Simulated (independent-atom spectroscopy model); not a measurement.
# K₂PbS₂O₈: neutron scattering length density

Material: K₂PbS₂O₈, density 4.357 g/cm³ (from a cell in the Crystallography Open Database). Computed from tabulated neutron scattering lengths and cross sections; absorption goes as the wavelength, and magnetic scattering is left out.

Wavelength 2.5 Å.

```
Scattering length density                                : 3.78 × 10⁻⁶ Å⁻²
Critical q                                               : 0.0138 Å⁻¹
Absorption coefficient                                   : 0.0415 cm⁻¹
Incoherent coefficient                                   : 0.00306 cm⁻¹
N × coherent cross section (no crystal structure)        : 0.277 cm⁻¹
1/e length, absorption and incoherent                    : 224 mm
X-ray scattering length density at Cu Kα (rₑNΣf₁, Henke) : 33.2 × 10⁻⁶ Å⁻²
```
